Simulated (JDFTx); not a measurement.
An input for a modified build of JDFTx (Li(110), linear PCM (GLSSA13), water, 1 M KF; bohr, hartree) and the course of its log:

```
lattice \
  8.1894305172 0.0000000000 0.0000000000 \
  0.0000000000 5.7908018465 0.0000000000 \
  0.0000000000 0.0000000000 41.7629473542
coords-type Lattice
ion Li 0.0000000000 0.0000000000 -0.1386588400 0
ion Li 0.5000000000 0.5000000000 -0.0693294200 0
ion Li 0.0000000000 0.0000000000 0.0000000000 0
ion Li 0.5000000000 0.5000000000 0.0693294200 0
ion Li 0.0000000000 0.0000000000 0.1386588400 0
ion-species pseudo/li_pbe_v1.4.upf
elec-cutoff 20 100
elec-ex-corr gga-PBE
coulomb-interaction Slab 001
coulomb-truncation-embed 0 0 0
kpoint-folding 6 8 1
elec-smearing Fermi 0.01
elec-n-bands 18
electronic-scf nIterations 100 energyDiffThreshold 1e-08
fluid LinearPCM
pcm-variant GLSSA13
fluid-solvent H2O
fluid-cation K+ 1
fluid-anion F- 1
fluid-minimize nIterations 400 knormThreshold 1e-11
wavefunction read vac.wfns
elec-initial-eigenvals vac.eigenvals
dump-name f0.$VAR
dump End State Ecomponents EigStats BandEigs Forces ElecDensity IonicPositions Fillings Kpoints Dtot FluidDebug BoundCharge FluidDensity
```

```
[one cycle in 5 is shown, and the last three; fluid-solver lines are left out]
	FillingsUpdate:  mu: -0.089346344  nElectrons: 15.000000
SCF: Cycle:  0   F: -36.177652821793167   dF: -1.172e-02   |Residual|: 1.135e-02   |deigs|: 4.352e-03
	FillingsUpdate:  mu: -0.003204686  nElectrons: 15.000000
SCF: Cycle:  5   F: -35.807709926467794   dF: +3.690e-01   |Residual|: 5.421e-02   |deigs|: 2.559e-02
	FillingsUpdate:  mu: -0.067427100  nElectrons: 15.000000
SCF: Cycle: 10   F: -36.185174280217382   dF: +4.373e-03   |Residual|: 8.949e-03   |deigs|: 8.454e-03
	FillingsUpdate:  mu: +0.005678796  nElectrons: 15.000000
SCF: Cycle: 15   F: -35.862075449774544   dF: +1.690e-01   |Residual|: 5.019e-02   |deigs|: 8.984e-03
	FillingsUpdate:  mu: -0.010442650  nElectrons: 15.000000
SCF: Cycle: 20   F: -36.016052233058879   dF: -8.057e-01   |Residual|: 4.453e-02   |deigs|: 1.915e-02
	FillingsUpdate:  mu: -0.073931173  nElectrons: 15.000000
SCF: Cycle: 25   F: -36.167036343019383   dF: -9.532e-02   |Residual|: 2.372e-02   |deigs|: 5.449e-02
	FillingsUpdate:  mu: -0.032386818  nElectrons: 15.000000
SCF: Cycle: 30   F: -36.194920031715505   dF: +1.387e-02   |Residual|: 1.478e-02   |deigs|: 1.144e-02
	FillingsUpdate:  mu: -0.035332742  nElectrons: 15.000000
SCF: Cycle: 35   F: -36.176928357343833   dF: -3.144e-02   |Residual|: 2.620e-02   |deigs|: 4.232e-03
	FillingsUpdate:  mu: -0.007481039  nElectrons: 15.000000
SCF: Cycle: 40   F: -36.140010989030621   dF: -2.663e-01   |Residual|: 2.918e-02   |deigs|: 2.196e-02
	FillingsUpdate:  mu: -0.013928623  nElectrons: 15.000000
SCF: Cycle: 45   F: -36.056148102780988   dF: +5.382e-02   |Residual|: 3.854e-02   |deigs|: 1.147e-02
	FillingsUpdate:  mu: -0.028659799  nElectrons: 15.000000
SCF: Cycle: 50   F: -36.178145958273596   dF: -9.971e-02   |Residual|: 2.871e-02   |deigs|: 1.098e-02
	FillingsUpdate:  mu: -0.042974562  nElectrons: 15.000000
SCF: Cycle: 55   F: -36.224965201515481   dF: -2.120e-03   |Residual|: 1.102e-02   |deigs|: 3.361e-03
	FillingsUpdate:  mu: -0.050052636  nElectrons: 15.000000
SCF: Cycle: 60   F: -36.228133151089892   dF: +1.606e-03   |Residual|: 1.669e-02   |deigs|: 1.310e-03
	FillingsUpdate:  mu: -0.038654580  nElectrons: 15.000000
SCF: Cycle: 65   F: -36.220196881286896   dF: +4.757e-03   |Residual|: 1.597e-02   |deigs|: 5.864e-03
	FillingsUpdate:  mu: -0.039907488  nElectrons: 15.000000
SCF: Cycle: 70   F: -36.222426630395397   dF: -3.217e-03   |Residual|: 1.505e-02   |deigs|: 4.940e-03
	FillingsUpdate:  mu: -0.041668912  nElectrons: 15.000000
SCF: Cycle: 75   F: -36.206831334769554   dF: +2.314e-04   |Residual|: 2.121e-02   |deigs|: 2.589e-03
	FillingsUpdate:  mu: -0.044176710  nElectrons: 15.000000
SCF: Cycle: 80   F: -36.226049130475822   dF: -4.473e-04   |Residual|: 1.423e-02   |deigs|: 6.113e-03
	FillingsUpdate:  mu: -0.034313550  nElectrons: 15.000000
SCF: Cycle: 85   F: -36.217342796788763   dF: -5.081e-03   |Residual|: 1.766e-02   |deigs|: 5.582e-03
	FillingsUpdate:  mu: -0.036463860  nElectrons: 15.000000
SCF: Cycle: 90   F: -36.220360744917478   dF: +4.224e-04   |Residual|: 1.993e-02   |deigs|: 4.350e-03
	FillingsUpdate:  mu: -0.052412506  nElectrons: 15.000000
SCF: Cycle: 95   F: -36.223520022569552   dF: -1.344e-03   |Residual|: 1.303e-02   |deigs|: 7.144e-03
	FillingsUpdate:  mu: -0.067431324  nElectrons: 15.000000
SCF: Cycle: 97   F: -36.154485056173357   dF: +1.698e-02   |Residual|: 3.570e-02   |deigs|: 3.677e-03
	FillingsUpdate:  mu: -0.064737251  nElectrons: 15.000000
SCF: Cycle: 98   F: -36.159965785715443   dF: -5.481e-03   |Residual|: 3.452e-02   |deigs|: 2.781e-03
	FillingsUpdate:  mu: -0.027818404  nElectrons: 15.000000
SCF: Cycle: 99   F: -36.194444686611817   dF: -3.448e-02   |Residual|: 2.749e-02   |deigs|: 5.152e-02
SCF: None of the convergence criteria satisfied after 100 iterations.
IonicMinimize: Iter:   0  F: -36.194444686611817  |grad|_K:  0.000e+00
IonicMinimize: Converged (|grad|_K<1.000000e-04).
```

This run gave no converged result. The electronic loop ended without meeting its threshold, so the last energy, levels and forces aren't results.
